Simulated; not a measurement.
MoS2 with oxygen replacing S: gradients before and after relaxing the atoms

Start: a supercell of MoS2 (space group P6_3/mmc) built from a COD entry, with all atoms left at the host's positions.

```xyz
36
Lattice="9.5070 0.0000 0.0000 -3.1690 5.4889 0.0000 0.0000 0.0000 12.3240" Properties=species:S:1:pos:R:3 pbc="T T T"
Mo    0.0000    1.8296    3.0810
Mo   -1.5845    4.5741    3.0810
Mo    3.1690    1.8296    3.0810
Mo    1.5845    4.5741    3.0810
Mo    6.3380    1.8296    3.0810
Mo    4.7535    4.5741    3.0810
Mo    1.5845    0.9148    9.2430
Mo    0.0000    3.6592    9.2430
Mo    4.7535    0.9148    9.2430
Mo    3.1690    3.6592    9.2430
Mo    7.9225    0.9148    9.2430
Mo    6.3380    3.6592    9.2430
O     0.0000    1.8296    7.6779
S    -1.5845    4.5741    7.6779
S     3.1690    1.8296    7.6779
S     1.5845    4.5741    7.6779
S     6.3380    1.8296    7.6779
S     4.7535    4.5741    7.6779
S     1.5845    0.9148    1.5159
S     0.0000    3.6592    1.5159
S     4.7535    0.9148    1.5159
S     3.1690    3.6592    1.5159
S     7.9225    0.9148    1.5159
S     6.3380    3.6592    1.5159
S     0.0000    1.8296   10.8081
S    -1.5845    4.5741   10.8081
S     3.1690    1.8296   10.8081
S     1.5845    4.5741   10.8081
S     6.3380    1.8296   10.8081
S     4.7535    4.5741   10.8081
S     1.5845    0.9148    4.6461
S     0.0000    3.6592    4.6461
S     4.7535    0.9148    4.6461
S     3.1690    3.6592    4.6461
S     7.9225    0.9148    4.6461
S     6.3380    3.6592    4.6461
```

Atom numbers follow the list; atoms alike are taken as one site, whose name carries the number of the first.

The numbers come from a DFT calculation (PBE, plane waves and PAW, scalar-relativistic, 420 eV cutoff, Γ-centred 3×4×2 k-points, Fermi–Dirac smearing 0.01 eV).

The largest force at the start is 4.3 eV/Å. Relaxing the ions at fixed cell moves them by 0.459 Å at most (atom 13, O) and 0.085 Å rms.

```json
{"site": "Mo7", "atom": "7", "moved (Å)": "0.063", "first shell before": "5 S at 2.41 Å, 1 O at 2.41 Å", "first shell after": "1 O at 2.08 Å, 5 S at 2.40–2.43 Å", "V_zz before (10²¹ V/m²)": "-8.73", "η before": "0.66"}
{"site": "Mo8", "atom": "8", "moved (Å)": "0.065", "first shell before": "5 S at 2.41 Å, 1 O at 2.41 Å", "first shell after": "1 O at 2.08 Å, 5 S at 2.40–2.43 Å", "V_zz before (10²¹ V/m²)": "-8.72", "η before": "0.66"}
{"site": "Mo9", "atom": "9", "moved (Å)": "0.054", "first shell before": "6 S at 2.41 Å", "first shell after": "6 S at 2.40–2.43 Å", "V_zz before (10²¹ V/m²)": "-7.40", "η before": "0.02"}
{"site": "Mo10", "atom": "10", "moved (Å)": "0.043", "first shell before": "6 S at 2.41 Å", "first shell after": "6 S at 2.40–2.43 Å", "V_zz before (10²¹ V/m²)": "-7.58", "η before": "0.08"}
{"site": "Mo11", "atom": "11", "moved (Å)": "0.072", "first shell before": "5 S at 2.41 Å, 1 O at 2.41 Å", "first shell after": "1 O at 2.07 Å, 5 S at 2.40–2.42 Å", "V_zz before (10²¹ V/m²)": "-8.63", "η before": "0.64"}
{"site": "O", "atom": "13", "moved (Å)": "0.459", "first shell before": "3 Mo at 2.41 Å", "first shell after": "3 Mo at 2.07–2.08 Å", "V_zz before (10²¹ V/m²)": "0.90", "η before": "0.08"}
{"site": "S26", "atom": "26", "moved (Å)": "0.049", "first shell before": "3 Mo at 2.41 Å", "first shell after": "3 Mo at 2.40–2.41 Å", "V_zz before (10²¹ V/m²)": "-5.65", "η before": "0.23"}
{"site": "S27", "atom": "27", "moved (Å)": "0.053", "first shell before": "3 Mo at 2.41 Å", "first shell after": "3 Mo at 2.40–2.41 Å", "V_zz before (10²¹ V/m²)": "-5.40", "η before": "0.19"}
{"site": "S29", "atom": "29", "moved (Å)": "0.050", "first shell before": "3 Mo at 2.41 Å", "first shell after": "3 Mo at 2.40–2.41 Å", "V_zz before (10²¹ V/m²)": "-5.47", "η before": "0.17"}
{"site": "S35", "atom": "35", "moved (Å)": "0.006", "first shell before": "3 Mo at 2.41 Å", "first shell after": "3 Mo at 2.40–2.41 Å", "V_zz before (10²¹ V/m²)": "-5.42", "η before": "0.02"}
```

Q: What are V_zz and η after the relaxation?

A: 

```tsv
site	atom	V_zz after	η after	change of V_zz
Mo7	7	-7.02	0.13	+1.71
Mo8	8	-7.02	0.15	+1.70
Mo9	9	-7.61	0.05	-0.21
Mo10	10	-7.57	0.14	+0.01
Mo11	11	-7.27	0.12	+1.36
O	13	-5.40	0.01	-6.30
S26	26	-6.01	0.16	-0.36
S27	27	-5.83	0.13	-0.43
S29	29	-5.76	0.17	-0.29
S35	35	-5.42	0.01	0.00
```

The largest change of V_zz is on O, from 0.90 to -5.40. In per cent, |V_zz| changes by -20 to +3 on Mo, 0 to +8 on S (all sites that start above 0.5, bar those whose gradient vanishes or changes sign or whose main axis turns by over 40°). Where |V_zz| stays above 0.1 and the axes keep their order, η moves most on Mo7, from 0.66 to 0.13. On S26 V_xx and V_yy change places (or their axes turn by over 50°), so the two values of η hide a larger change. V_zz changes sign on O (same axis). The table leaves out 24 of the 34 sites, with |V_zz| up to 7.79; their tensors move by 0.86 at most along any direction. The statements above cover all sites. The host's own positions weren't relaxed first, so part of the change far from the defect can be the host's relaxation.

The defect repeats with the cell of 36 atoms, so it feels its images: sites between two images don't show the values beside a lone defect, and zeros or small values of η there can come from the images' arrangement. Mo and S carry a gradient in the pure host already, so the values there aren't the defect's effect alone. Without spin–orbit coupling (the program notes it for Mo) the gradients can shift by some per cent, and by up to a factor of two, as the program warns.
Before: With a gap of 0.9 eV on this mesh, small gradients can still move by 0.1 × 10²¹ V/m² or more as the k-mesh gets denser. The neighbours have not yet relaxed around the defect (largest force 4.3 eV/Å), so the values at and beside it are those of a strained start, not of the defect in a real crystal.

Run times: of two timed runs behind this (inputs of 36 atoms), the shorter needed 92 s of wall time and the longer 5.4 min, on 4 threads of Arm Neoverse V1. Launch command: `dft run input.yaml --threads 4 --pin off --max-ram 8192MiB --backend cpu --events-out ev --progress --plain --runs-dir out`. The machines were shared, so the times are rough. The program was a development build.
